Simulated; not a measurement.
# Computed properties of CsVBr$_{3}$

CsVBr3:
```xyz
10
Lattice="7.6593 0.0000 0.0000 -3.8296 6.6331 0.0000 0.0000 0.0000 6.3217" Properties=species:S:1:pos:R:3 pbc="T T T"
Cs     3.8296     2.2110     1.5804
Cs     0.0000     4.4221     4.7413
V      0.0000     0.0000     3.1609
V      0.0000     0.0000     0.0000
Br    -1.9984     5.5759     1.5804
Br     5.8281     1.0573     4.7413
Br     1.8312     1.0573     4.7413
Br     1.9984     5.5759     1.5804
Br     0.0000     2.1145     1.5804
Br     3.8296     4.5186     4.7413
```
The run is spin-polarised; directions of the spins, atom by atom: 0 0 ↑ ↓ 0 0 0 0 0 0.

Space group P6_3/mmc (No. 194); conventional cell a = b = 7.659 Å, c = 6.322 Å, α = β = 90.00°, γ = 120.00°.

Method: plane-wave PAW r²SCAN. The cell and atoms are relaxed at this level. Other levels are named where they apply.

**Cell and energy**

```
Property                                                      Result
-----------------------------------------------------  -------------
Volume per atom                                             32.12 Å³
Density                                                   4.38 g/cm³
Formation energy from the elements (no fitted shifts)  -1.66 eV/atom
```

**Electronic structure**

```
Item                                                                                                                          Result
----------------------------------------  ------------------------------------------------------------------------------------------
Band gap                                                                                                          2.47 eV (indirect)
Valence-band maximum                                                                                                            at M
Conduction-band minimum                   off the standard path, at k = (0.000, 0.490, 0.323) in fractions of the reciprocal vectors
Smallest direct gap on the standard path                                                                                     2.48 eV
```

**Magnetism**

```
Property                   Result
--------------  -----------------
Magnetic order  antiferromagnetic
Net moment       0.00 μB per atom
```

**Mechanics**

```
Item                                   Value
----------------------------------  --------
Bulk modulus (Birch–Murnaghan fit)  15.9 GPa
Pressure derivative B′                   6.6
```

**Charges**

```
Quantity                               Value
-------------  -----------------------------
Bader charges  Cs +0.87, V +1.31, Br -0.73 e
```

The workflow started from a Materials Project entry (that database holds measured and hypothetical structures alike); the Crystallography Open Database files this formula in space group No. 194, but the cells were not matched. Its standing as an ambient phase is unchecked. The cell was relaxed with r²SCAN under the symmetry of its start, as lowered by the spin order; whether a distortion lowers the energy is not shown. The final state is antiferromagnetic, chosen from 5 collinear starts compared on coarse meshes (ties went to the first, and starts can fall back to one state), not a proven ground state. Other orbital occupations within this spin state were not tried. No Hubbard U is applied. Point labels and valley counts follow the cell and symmetry of the run, lower than the named group. The references are the lowest solids computed at this level, not always the standard phases. Scalar-relativistic: spin–orbit coupling is off unless named, which matters more the heavier the elements.

Potentials: the later of the program's two PAW sets.
